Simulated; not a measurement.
Input file for the program:

Input:
```yaml
crystal:
  lattice:
    - [2.7501606023, 0.0, 0.0]
    - [-1.3750803011, 2.3817089461, 0.0]
    - [0.0, 0.0, 6.553096499]
  atoms:
    - { symbol: Co, position: [0.0, 0.0, 0.9929031212], spin: 1.04 }
    - { symbol: Pt, position: [0.3333333333, 0.6666666667, 0.3266693929], spin: 0.04 }
    - { symbol: W, position: [0.6666666667, 0.3333333333, 0.6804274859], spin: -0.14 }
kpoints:
  mp_grid: { grid: [17, 17, 6] }
  band_path:
    path:
      - [[0.0, 0.0, 0.0], [0.5, 0.0, 0.0], [0.3333333333, 0.3333333333, 0.0], [0.0, 0.0, 0.0], [0.0, 0.0, 0.5], [0.5, 0.0, 0.5], [0.3333333333, 0.3333333333, 0.5], [0.0, 0.0, 0.5]]  # Γ-M-K-Γ-A-L-H-A
      - [[0.5, 0.0, 0.5], [0.5, 0.0, 0.0]]  # L-M
      - [[0.3333333333, 0.3333333333, 0.5], [0.3333333333, 0.3333333333, 0.0]]  # H-K
    npoints: 12
basis: { xc_grid: 2 }
hamiltonian:
  xc: pbe
  pseudopotentials: { paw: { folder: ./paw }, kind: paw }
magnetization: { spin_polarized: true }
scf:
  n_extra_bands: 9
  convergence: { dr2_threshold: 0.0000000001 }
  occupations: { method: gaussian, width: 0.1 }
checkpoint: { write: metal.run }
output:
  forces: true
  stress: true
  eigenvalues: true
  cutoff_correction: 700 eV
  dos:
    e_range: [-15.0, 12.0]
    de: 0.05
    nscf_kmesh: { grid: [26, 26, 10] }
    projected: { site_lists: { cell: [Co, Pt, W] } }
```

Output (shortened):

```
Pseudopotential: Co, paw, valence charge 17
Pseudopotential: Pt, paw, valence charge 18
Pseudopotential: W, paw, valence charge 14
Functional definition: PBE
Crystal: 3 atoms, lattice volume = 42.923 Å³
Basis set: ecut = 420 eV, 843 PW (Γ), exchange–correlation on 40×40×90 points (8 copies of the dense FFT grid, shifted against one another)
Bands: 34, of which v1, the nominal top of the filled ones, is band 25 counted from 1 (24 counted from 0)
Symmetry: 6 space group operations
Space group: P3m1 (ITA 156), of the structure as read, at distance tolerance 3.5e-5 Å
k-points: 180 of 1734 (time reversal used)
Starting moments: Σ|m| = 1.22 μB on 3 of 3 sites
SCF iter   1: F=—  HF=-28036.521827 eV  |F-HF|=—  |Δ(HF+E_count)|=         —  Δρ=4.87e-2 (↑4.52e-2 ↓4.87e-2)  dr2=8.37e0  dr2_m=8.67e-2  M=0.974 μB ∫|m|=1.230 μB  β_m=0.30  ethr=3.10e-3  ⟨swp⟩=5.0  Hψ=42814  notcnv=0  defer=275
Mixer restart at iter 1: flushing history
preconditioner: auto → Kerker (q_TF=auto, 2.789 Å⁻¹)
spin=Collinear: Kerker preconditioning applied to the charge; magnetization (m = ρ↑ − ρ↓) channel mixes plain (no charge-response kernel on spin).
SCF iter   2: F=—  HF=-28036.341507 eV  |F-HF|=—  |Δ(HF+E_count)|=   1.80e-1  Δρ=3.87e-2 (↑3.87e-2 ↓3.36e-2)  dr2=6.09e0  dr2_m=3.26e-2  M=0.935 μB ∫|m|=1.208 μB  β_m=0.63  ethr=3.10e-3  ⟨swp⟩=2.0  Hψ=17137  notcnv=0  defer=1197
SCF iter   3: F=—  HF=-28036.929276 eV  |F-HF|=—  |Δ(HF+E_count)|=   5.88e-1  Δρ=3.09e-2 (↑3.09e-2 ↓1.74e-2)  dr2=1.05e0  dr2_m=3.19e-2  M=0.789 μB ∫|m|=1.103 μB  β_m=0.57  ethr=3.10e-3  ⟨swp⟩=3.0  Hψ=24072  notcnv=0  defer=1207
SCF iter   4: F=—  HF=-28036.568691 eV  |F-HF|=—  |Δ(HF+E_count)|=   3.61e-1  Δρ=1.68e-2 (↑1.05e-2 ↓1.68e-2)  dr2=6.66e-1  dr2_m=6.12e-3  M=0.782 μB ∫|m|=1.110 μB  β_m=0.63  ethr=2.13e-3  ⟨swp⟩=2.1  Hψ=19869  notcnv=0  defer=1200
SCF iter   5: F=—  HF=-28036.555596 eV  |F-HF|=—  |Δ(HF+E_count)|=   1.31e-2  Δρ=3.97e-3 (↑3.97e-3 ↓3.73e-3)  dr2=5.94e-2  dr2_m=8.43e-4  M=0.812 μB ∫|m|=1.158 μB  β_m=0.81  ethr=1.36e-3  ⟨swp⟩=2.0  Hψ=14271  notcnv=0  defer=1200
SCF iter   6: F=—  HF=-28036.569334 eV  |F-HF|=—  |Δ(HF+E_count)|=   1.37e-2  Δρ=3.98e-3 (↑1.81e-3 ↓3.98e-3)  dr2=5.58e-3  dr2_m=2.61e-3  M=0.862 μB ∫|m|=1.235 μB  β_m=0.91  ethr=1.21e-4  ⟨swp⟩=2.4  Hψ=19578  notcnv=0  defer=1193
SCF iter   7: F=—  HF=-28036.572593 eV  |F-HF|=—  |Δ(HF+E_count)|=   3.26e-3  Δρ=1.27e-3 (↑1.27e-3 ↓8.57e-4)  dr2=3.31e-3  dr2_m=5.57e-5  M=0.879 μB ∫|m|=1.267 μB  β_m=0.85  ethr=1.14e-5  ⟨swp⟩=2.0  Hψ=18777  notcnv=0  defer=1199
SCF iter   8: F=—  HF=-28036.572745 eV  |F-HF|=—  |Δ(HF+E_count)|=   1.52e-4  Δρ=1.14e-3 (↑8.00e-4 ↓1.14e-3)  dr2=2.27e-3  dr2_m=1.41e-5  M=0.886 μB ∫|m|=1.281 μB  β_m=0.93  ethr=6.75e-6  ⟨swp⟩=1.3  Hψ=13113  notcnv=0  defer=1200
SCF iter  17: F=-28036.572499 eV  HF=-28036.572499 eV  |F-HF|=0.00e0  |Δ(HF+E_count)|=  7.28e-12  Δρ=1.78e-8 (↑1.78e-8 ↓1.05e-8)  dr2=5.67e-13  dr2_m=2.35e-14  M=0.890 μB ∫|m|=1.287 μB  ethr=1.00e-12  ⟨swp⟩=8.1  Hψ=48395  notcnv=0
SCF 1 converged in 17 iterations: F = -28036.572499 eV  dr2 = 5.67e-13
NSCF: frozen V_eff on 111 k-points
NSCF: frozen V_eff on 644 k-points
SCF converged after 17 iterations
Magnetization: 0.8899 μB (24.9449 up, 24.0551 down)
Absolute magnetization: 1.2875 μB (∫|ρ↑−ρ↓|, with the PAW one-centre terms)
Spin contamination: 0.1027 ħ² per cell (⟨S²⟩ above its minimum at these occupations)
Per-site moments (μB) at R_I (Å): [(1.0419359359725116, 1.0688553521085606), (0.03478900675942569, 1.1148939422167008), (-0.08868441971857027, 1.0688553521085606)]
Free energy (F): -28036.572499 eV
Harris-Foulkes:  -28036.572499 eV  (|F-HF|=0.00e0)
Internal energy: -28036.558020 eV  (E = F + TS)
E sigma→0 (E₀):  -28036.565259 eV
Entropy (-TS):   -0.014479 eV (-4.826 meV/atom)
Estimated correction to a cutoff of 700 eV: -0.006795 eV
Fermi energy:    21.112334 eV
--- Per-component energies (eV) ---
  E_band       = -473.280411
  E_kinetic    = 1310.461490
  E_local      = -5019.331922  (includes V_loc(G=0)·N_el)
  E_nonlocal   = 613.684534
  E_hartree    = 2140.159814
  E_xc         = -592.016942
  E_vxc        = -621.129109  (∫ρ·V_xc dr)
  E_paw        = -19634.596812  (= ΣΔE_a)
  E_vpaw       = -1037.286344  (= ΣTr[D̂ρ^β])
  E_aug_tail   = 0.001285  (compensation charges beyond the density's cutoff)
  E_ewald      = -6854.919467
  E_smearing   = -0.014479  (= −TS)
  E_closure    = 0.000000  (closes the sum)
  Σ components = -28036.572499   (vs F -28036.572499, Δ=0.00e0)
  [band-id]    e_kinetic+e_local+e_nonlocal+2·e_hartree+e_vxc+e_vpaw+e_augmentation_tail = -473.280437   (vs E_band -473.280411, Δ=-2.51e-5)
--- Forces (eV/Å), atoms counted from 1 ---
  atom   1  Co     0.00000000     0.00000000    -0.00016914
  atom   2  Pt     0.00000000     0.00000000     0.00019557
  atom   3  W      0.00000000     0.00000000    -0.00002673
  max |Σ_I F_I| component: 3.05e-7 eV/Å
--- Stress (GPa, compression-positive) ---
       -0.001449       0.000000       0.000000
        0.000000      -0.001449       0.000000
        0.000000       0.000000       0.000780
  P = ⅓ Tr σ = -0.0007 GPa (-0.007 kbar)
--- Band table (eV; the first three rows and the last of 360) ---
  k-point 0 ↑: bands = ["-77.7701", "-74.2857", "-52.7990", "-37.5608", "-37.5608", "-37.4733", "-31.9697", "-31.6975", "-31.6975", "-17.1497", "-16.3619", "-16.3619", "11.4483", "13.8035", "15.6403", "17.3350", "17.3350", "17.9292", "18.7419", "18.7419", …
  k-point 1 ↑: bands = ["-77.7701", "-74.2857", "-52.7990", "-37.5608", "-37.5608", "-37.4733", "-31.9697", "-31.6975", "-31.6975", "-17.1498", "-16.3619", "-16.3619", "11.5520", "13.6957", "15.4647", "17.3357", "17.3357", "17.7707", "18.7646", "18.7646", …
  k-point 2 ↑: bands = ["-77.7701", "-74.2857", "-52.7990", "-37.5608", "-37.5608", "-37.4733", "-31.9697", "-31.6975", "-31.6975", "-17.1500", "-16.3619", "-16.3619", "11.8168", "13.3938", "15.1805", "17.3369", "17.3369", "17.6682", "18.8175", "18.8175", …
  k-point 179 ↓: bands = ["-77.7190", "-73.0326", "-52.7182", "-36.4900", "-36.2936", "-36.2829", "-31.9681", "-31.9197", "-31.8853", "-17.3553", "-17.2028", "-17.0195", "15.9364", "16.1786", "16.5225", "16.6662", "16.9989", "18.0138", "18.3618", "18.9323", …
```

Cost: about 6 core-minutes (a rough figure) on shared cores.

The start of the workflow was typed in or built on a structure type; neither database checked (COD, Materials Project) lists it. Whether it is the stable phase at ambient conditions was not checked. The cell was relaxed with PBE under the symmetry of its start; its stability against distortions is not shown here. Magnetic state: ferromagnetic, the only order run, not a proven ground state. Spin–orbit coupling is left out wherever it is not named.

Potentials: the earlier of the program's two PAW sets.

The program is a plane-wave DFT code.
